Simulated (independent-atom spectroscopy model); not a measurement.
**X-ray reflectivity of TiO₂ / InP**

Model calculation of the specular X-ray reflectivity by Parratt recursion with Névot-Croce roughness and Henke factors; no beam divergence or background; θ is the grazing angle of incidence, not 2θ. Photon energy 6930.3 eV; layers from the top.

```
layer  density (g/cm³)  thickness (nm)  roughness of its top (nm)
 TiO₂             4.13            2.29                       0.76
  InP             4.81       substrate                       0.76
```

(θ (°), log₁₀ R): (0.100, -0.02), (0.150, -0.04), (0.200, -0.05), (0.250, -0.08), (0.300, -0.14), (0.350, -0.41), (0.400, -0.97), (0.450, -1.34), (0.500, -1.64), (0.550, -1.89), (0.600, -2.11), (0.650, -2.31), (0.700, -2.50), (0.750, -2.68), (0.800, -2.85), (0.850, -3.01), (0.900, -3.16), (0.950, -3.31), (1.000, -3.45), (1.050, -3.59), (1.100, -3.73), (1.150, -3.86), (1.200, -3.99), (1.250, -4.11), (1.300, -4.24), (1.350, -4.35), (1.400, -4.47), (1.450, -4.58), (1.500, -4.69), (1.550, -4.80), (1.600, -4.91), (1.650, -5.02), (1.700, -5.12), (1.750, -5.23), (1.800, -5.33), (1.850, -5.44), (1.900, -5.54), (1.950, -5.65), (2.000, -5.76), (2.050, -5.87)

The reflectivity stays below one half from 0.35° on. Away from its ends the grid shows no minima deeper than 0.02 in log₁₀ R, and log₁₀ R is -5.9 at 2.05°.
